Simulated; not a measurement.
A run. Input:

Input:
```yaml
crystal:
  lattice:
    - [3.7700000986, 0.0, 0.0]
    - [-1.8850000493, 3.2649158577, 0.0]
    - [0.0, 0.0, 12.13]
  atoms:
    - { symbol: La, position: [0.0, 0.0, 0.0] }
    - { symbol: La, position: [0.0, 0.0, 0.5] }
    - { symbol: La, position: [0.3333333333, 0.6666666667, 0.25] }
    - { symbol: La, position: [0.6666666667, 0.3333333333, 0.75] }
kpoints:
  mp_grid: { grid: [10, 10, 3] }
hamiltonian:
  xc: r2scan
  pseudopotentials: { kind: paw }
scf:
  occupations: { method: gaussian, width: 0.1 }
relax:
  f_tol: 0.02
  max_steps: 150
  cell: {}
output: { eigenvalues: true }
```

Output (shortened):

```
Pseudopotential: La, paw, valence charge 11
Functional definition: r2SCAN
Crystal: 4 atoms, lattice volume = 149.305 Å³
Basis set: ecut = 500 eV, 3765 PW (Γ), exchange–correlation on 120×120×360 points (64 copies of the dense FFT grid, shifted against one another)
Bands: 27, of which v1, the nominal top of the filled ones, is band 22 counted from 1 (21 counted from 0)
Symmetry: 24 space group operations
Space group: P63/mmc (ITA 194), of the structure as read, at distance tolerance 5.3e-5 Å
k-points: 28 of 300
SCF iter   1: F=—  HF=-25058.499488 eV  |F-HF|=—  |Δ(HF+E_count)|=         —  Δρ=8.59e-3  dr2=1.19e-1  dr2_τ=9.96e-3  ethr=1.77e-3  ⟨swp⟩=8.1  Hψ=4145  notcnv=0
preconditioner: auto → Kerker (q_TF=auto, 2.226 Å⁻¹)
SCF iter   2: F=—  HF=-25058.730436 eV  |F-HF|=—  |Δ(HF+E_count)|=   2.31e-1  Δρ=4.40e-3  dr2=2.88e-2  dr2_τ=1.41e-3  ethr=2.70e-4  ⟨swp⟩=3.1  Hψ=1780  notcnv=0  defer=9
SCF iter   3: F=—  HF=-25058.726305 eV  |F-HF|=—  |Δ(HF+E_count)|=   4.13e-3  Δρ=7.54e-4  dr2=1.01e-3  dr2_τ=4.13e-5  ethr=6.54e-5  ⟨swp⟩=3.1  Hψ=1445  notcnv=0  defer=9
SCF iter   4: F=—  HF=-25058.727450 eV  |F-HF|=—  |Δ(HF+E_count)|=   1.14e-3  Δρ=2.88e-4  dr2=1.33e-4  dr2_τ=2.05e-6  ethr=2.30e-6  ⟨swp⟩=2.0  Hψ=1334  notcnv=0  defer=9
SCF iter   5: F=—  HF=-25058.727561 eV  |F-HF|=—  |Δ(HF+E_count)|=   1.11e-4  Δρ=7.79e-5  dr2=1.15e-5  dr2_τ=1.05e-7  ethr=3.03e-7  ⟨swp⟩=2.5  Hψ=1345  notcnv=0  defer=9
SCF iter   6: F=—  HF=-25058.727606 eV  |F-HF|=—  |Δ(HF+E_count)|=   4.54e-5  Δρ=1.83e-5  dr2=1.01e-6  dr2_τ=4.23e-8  ethr=2.62e-8  ⟨swp⟩=2.3  Hψ=1327  notcnv=0  defer=9
SCF iter   7: F=—  HF=-25058.727606 eV  |F-HF|=—  |Δ(HF+E_count)|=   1.76e-7  Δρ=6.83e-6  dr2=1.27e-7  dr2_τ=4.92e-9  ethr=2.27e-10  ⟨swp⟩=11.1  Hψ=4261  notcnv=0
SCF iter   8: F=-25058.727606 eV  HF=-25058.727606 eV  |F-HF|=2.91e-9  |Δ(HF+E_count)|=   5.59e-8  Δρ=2.40e-6  dr2=1.19e-8  dr2_τ=1.34e-10  ethr=2.27e-10  ⟨swp⟩=6.0  Hψ=3201  notcnv=0
SCF 1 converged in 8 iterations: F = -25058.727606 eV  dr2 = 1.19e-8
relax step   1: F+E_penalty+E_count = -25058.72760625 eV  Δ(F+E_penalty+E_count) = +0.000e0 eV  max|allowed force component| = 6.592e-17 eV/Å  Δτ_max = 0.0000 Å  P = +0.088 GPa  Ω = 149.305 Å³  (8 SCF iters, dr2 threshold 1.00e-7 eV, accepted)
Crystal: 4 atoms, lattice volume = 149.676 Å³
iter 1 solved again at ethr=1.15e-6 eV; its pass at ethr=3.10e-3 eV (dr2=5.04e-4 eV) is discarded
SCF iter   1: F=—  HF=-25058.727434 eV  |F-HF|=—  |Δ(HF+E_count)|=         —  Δρ=5.40e-4  dr2=5.83e-4  dr2_τ=3.01e-4  ethr=1.15e-6  ⟨swp⟩=3.3  Hψ=5321  notcnv=0
preconditioner: auto → Kerker (q_TF=auto, 2.225 Å⁻¹)
SCF iter   2: F=—  HF=-25058.729637 eV  |F-HF|=—  |Δ(HF+E_count)|=   2.20e-3  Δρ=1.67e-4  dr2=3.51e-5  dr2_τ=4.36e-6  ethr=1.15e-6  ⟨swp⟩=2.3  Hψ=1391  notcnv=0
SCF iter   3: F=—  HF=-25058.729691 eV  |F-HF|=—  |Δ(HF+E_count)|=   5.34e-5  Δρ=8.95e-5  dr2=1.31e-5  dr2_τ=1.01e-7  ethr=7.98e-8  ⟨swp⟩=2.2  Hψ=895  notcnv=0
SCF iter   4: F=—  HF=-25058.729699 eV  |F-HF|=—  |Δ(HF+E_count)|=   7.99e-6  Δρ=2.14e-5  dr2=1.07e-6  dr2_τ=1.79e-8  ethr=2.98e-8  ⟨swp⟩=2.3  Hψ=1317  notcnv=0
SCF iter   5: F=—  HF=-25058.729699 eV  |F-HF|=—  |Δ(HF+E_count)|=   6.76e-7  Δρ=1.01e-5  dr2=2.27e-7  dr2_τ=3.12e-9  ethr=4.89e-10  ⟨swp⟩=8.6  Hψ=3921  notcnv=0
SCF iter   6: F=-25058.729699 eV  HF=-25058.729699 eV  |F-HF|=7.20e-9  |Δ(HF+E_count)|=   1.53e-7  Δρ=4.19e-6  dr2=4.83e-8  dr2_τ=2.82e-10  ethr=4.89e-10  ⟨swp⟩=5.2  Hψ=2970  notcnv=0
SCF 2 converged in 6 iterations: F = -25058.729699 eV  dr2 = 4.83e-8
relax step   2: F+E_penalty+E_count = -25058.72969941 eV  Δ(F+E_penalty+E_count) = -2.093e-3 eV  max|allowed force component| = 2.371e-17 eV/Å  Δτ_max = 0.0000 Å  P = +0.020 GPa  Ω = 149.676 Å³  energy of the carried Pulay correction = -6.250e-5 eV  (6 SCF …
Crystal: 4 atoms, lattice volume = 149.727 Å³
Basis set: ecut = 500 eV, 3763 PW (Γ), exchange–correlation on 120×120×360 points (64 copies of the dense FFT grid, shifted against one another)
iter 1 solved again at ethr=6.88e-7 eV; its pass at ethr=3.10e-3 eV (dr2=3.03e-4 eV) is discarded
SCF iter   1: F=—  HF=-25058.729114 eV  |F-HF|=—  |Δ(HF+E_count)|=         —  Δρ=3.74e-4  dr2=2.74e-4  dr2_τ=1.37e-4  ethr=6.88e-7  ⟨swp⟩=3.4  Hψ=5205  notcnv=0
preconditioner: auto → Kerker (q_TF=auto, 2.225 Å⁻¹)
SCF iter   2: F=—  HF=-25058.730067 eV  |F-HF|=—  |Δ(HF+E_count)|=   9.53e-4  Δρ=1.17e-4  dr2=1.67e-5  dr2_τ=2.10e-6  ethr=6.23e-7  ⟨swp⟩=2.2  Hψ=1386  notcnv=0
SCF iter   3: F=—  HF=-25058.730114 eV  |F-HF|=—  |Δ(HF+E_count)|=   4.66e-5  Δρ=6.32e-5  dr2=6.41e-6  dr2_τ=4.66e-8  ethr=3.80e-8  ⟨swp⟩=2.0  Hψ=839  notcnv=0
SCF iter   4: F=—  HF=-25058.730118 eV  |F-HF|=—  |Δ(HF+E_count)|=   4.36e-6  Δρ=1.30e-5  dr2=4.13e-7  dr2_τ=6.91e-9  ethr=1.46e-8  ⟨swp⟩=2.2  Hψ=1285  notcnv=0
SCF iter   5: F=—  HF=-25058.730119 eV  |F-HF|=—  |Δ(HF+E_count)|=   2.67e-7  Δρ=6.60e-6  dr2=9.74e-8  dr2_τ=1.24e-9  ethr=9.40e-10  ⟨swp⟩=2.9  Hψ=1449  notcnv=0
SCF iter   6: F=-25058.730119 eV  HF=-25058.730119 eV  |F-HF|=3.76e-9  |Δ(HF+E_count)|=   6.97e-8  Δρ=2.92e-6  dr2=2.34e-8  dr2_τ=1.37e-10  ethr=1.06e-10  ⟨swp⟩=7.5  Hψ=3536  notcnv=0
SCF 3 converged in 6 iterations: F = -25058.730119 eV  dr2 = 2.34e-8
relax step   3: F+E_penalty+E_count = -25058.73011871 eV  Δ(F+E_penalty+E_count) = -4.193e-4 eV  max|allowed force component| = 3.816e-17 eV/Å  Δτ_max = 0.0000 Å  P = +0.006 GPa  Ω = 149.727 Å³  energy of the carried Pulay correction = -7.047e-5 eV  (6 SCF …
Crystal: 4 atoms, lattice volume = 149.727 Å³
iter 1 solved again at ethr=2.86e-7 eV; its pass at ethr=3.10e-3 eV (dr2=1.26e-4 eV) is discarded
SCF iter   1: F=—  HF=-25058.730160 eV  |F-HF|=—  |Δ(HF+E_count)|=         —  Δρ=1.41e-5  dr2=6.54e-8  dr2_τ=9.27e-8  ethr=2.86e-7  ⟨swp⟩=4.5  Hψ=6633  notcnv=0
preconditioner: auto → Kerker (q_TF=auto, 2.225 Å⁻¹)
SCF iter   2: F=—  HF=-25058.730197 eV  |F-HF|=—  |Δ(HF+E_count)|=   3.67e-5  Δρ=7.63e-6  dr2=2.22e-8  dr2_τ=1.06e-8  ethr=1.49e-10  ⟨swp⟩=2.9  Hψ=1516  notcnv=0
SCF iter   3: F=—  HF=-25058.730197 eV  |F-HF|=—  |Δ(HF+E_count)|=   5.04e-8  Δρ=7.93e-7  dr2=1.44e-9  dr2_τ=8.21e-11  ethr=5.05e-11  ⟨swp⟩=2.0  Hψ=1306  notcnv=0
SCF iter   4: F=—  HF=-25058.730197 eV  |F-HF|=—  |Δ(HF+E_count)|=   1.38e-9  Δρ=4.12e-7  dr2=3.92e-10  dr2_τ=1.14e-11  ethr=3.27e-12  ⟨swp⟩=2.6  Hψ=1405  notcnv=0
SCF iter   5: F=-25058.730197 eV  HF=-25058.730197 eV  |F-HF|=7.28e-12  |Δ(HF+E_count)|=  2.26e-10  Δρ=8.65e-8  dr2=2.05e-11  dr2_τ=1.97e-12  ethr=1.00e-12  ⟨swp⟩=4.3  Hψ=3483  notcnv=0
SCF 4 converged in 5 iterations: F = -25058.730197 eV  dr2 = 2.05e-11
relax step   4: F+E_penalty+E_count = -25058.73019670 eV  Δ(F+E_penalty+E_count) = -7.799e-5 eV  max|allowed force component| = 3.007e-17 eV/Å  Δτ_max = 0.0000 Å  P = +0.006 GPa  Ω = 149.727 Å³  stress off target by 6.18e-3 GPa  SCF on the basis re-selected …
basis re-selected at this cell: Δ(F+E_penalty+E_count) = -7.799e-5 eV, ΔP =  0.000 GPa vs the last step
the relaxation is at rest under the 24 symmetry operations that the run kept from its start: a minimum is not shown …
SCF converged after 5 iterations
Stability not checked: this state was not tested for a lower state beside it, because too few of the mixer's solves of this state at the end of the SCF gave a …
Free energy (F): -25058.730197 eV
Harris-Foulkes:  -25058.730197 eV  (|F-HF|=7.28e-12)
Internal energy: -25058.702140 eV  (E = F + TS)
E sigma→0 (E₀):  -25058.716168 eV
Entropy (-TS):   -0.028057 eV (-7.014 meV/atom)
Fermi energy:    11.042426 eV
--- Per-component energies (eV) ---
  E_band       = -209.453905
  E_kinetic    = 770.433667
  E_local      = -1338.801132  (includes V_loc(G=0)·N_el)
  E_nonlocal   = 371.205186
  E_hartree    = 421.016959
  E_xc         = -527.312464
  E_vxc        = -640.743184  (∫ρ·V_xc dr)
  E_paw        = -21747.134526  (= ΣΔE_a)
  E_vpaw       = -246.914019  (= ΣTr[D̂ρ^β])
  E_aug_tail   = 0.000000  (compensation charges beyond the density's cutoff)
  E_vtau       = 33.331675  (kinetic-family band-sum trace: ∫τ·v_τ [+ j·A + Jᵃ·Aᵃ] dr)
  E_ewald      = -3008.383880
  E_core_change = 0.274050  (= ΣΔE_core)
  E_smearing   = -0.028057  (= −TS)
  E_closure    = 0.000000  (closes the sum)
  Σ components = -25058.730197   (vs F -25058.730197, Δ=0.00e0)
  [band-id]    e_kinetic+e_local+e_nonlocal+2·e_hartree+e_vxc+e_vpaw+e_augmentation_tail+e_vtau = -209.453887   (vs E_band -209.453905, Δ=1.77e-5)
--- Forces (eV/Å), atoms counted from 1 ---
  atom   1  La     0.00000000     0.00000000     0.00000000
  atom   2  La     0.00000000     0.00000000     0.00000000
  atom   3  La     0.00000000     0.00000000     0.00000000
  atom   4  La     0.00000000     0.00000000     0.00000000
  max |Σ_I F_I| component: 1.39e-17 eV/Å
--- Stress (GPa, compression-positive) ---
        0.006177       0.000000       0.000000
        0.000000       0.006177       0.000000
        0.000000       0.000000       0.004405
  P = ⅓ Tr σ = 0.0056 GPa (0.056 kbar)
--- Band table (eV; the first three rows and the last of 28) ---
  k-point 0: bands = ["-23.0105", "-22.9106", "-22.8804", "-22.7765", "-7.0075", "-6.3202", "-6.2960", "-5.7700", "-5.7700", "-5.6881", "-5.6881", "-5.6476", "-5.6476", "-5.5629", "-5.5629", "-5.5138", "7.7187", "9.1151", "9.1358", "9.2078", "11.5727", …
  k-point 1: bands = ["-22.9956", "-22.9549", "-22.8351", "-22.7924", "-6.9180", "-6.6675", "-5.9254", "-5.7570", "-5.7570", "-5.7221", "-5.7221", "-5.6274", "-5.6129", "-5.6129", "-5.5766", "-5.5766", "7.9434", "8.5216", "9.2580", "9.3276", "11.7775", …
  k-point 2: bands = ["-22.9940", "-22.8988", "-22.8686", "-22.7697", "-6.9643", "-6.3376", "-6.3173", "-5.8722", "-5.8034", "-5.7523", "-5.7227", "-5.7110", "-5.6705", "-5.6650", "-5.5747", "-5.5331", "7.9882", "9.3562", "9.3711", "9.4521", "11.2463", …
  k-point 27: bands = ["-22.7761", "-22.7730", "-22.7393", "-22.7363", "-6.6929", "-6.6649", "-6.6536", "-6.5338", "-6.4093", "-6.3929", "-6.2438", "-6.1990", "-6.0166", "-5.8909", "-5.8481", "-5.8058", "9.9094", "9.9160", "10.4499", "10.7024", "10.7976", …
--- Relaxed structure (3 steps of the walk, 3 accepted, 1 SCFs on fresh bases) ---
  F+E_penalty+E_count = -25058.73019670 eV   max|allowed force component| = 3.007e-17 eV/Å   (the final SCF, on the basis selected at the relaxed cell)
  cell:  # Å, volume = 149.7272 Å³
    - [3.791082987151851, 0.0, 1.8851453944809546e-19]
    - [-1.8955414935759256, 3.283174174728498, 0.0]
    - [6.065467649031796e-19, 0.0, 12.02938594271829]
  atoms:
    - { symbol: La, position: [0.0, 0.0, 0.0] }
    - { symbol: La, position: [0.0, 0.0, 0.5000000000000001] }
    - { symbol: La, position: [0.3333333333333333, 0.6666666666666667, 0.25000000000000006] }
    - { symbol: La, position: [0.6666666666666667, 0.3333333333333333, 0.7500000000000001] }
```

Cost: around 60 core-seconds (rough) on shared cores.

Space group P6_3/mmc (dhcp (α-La type)). The cell was relaxed with r²SCAN under the symmetry of its start. Scalar-relativistic: spin–orbit coupling is off unless named, which matters more the heavier the elements.

Potentials: the later of the program's two PAW sets.

The program is a plane-wave DFT code.
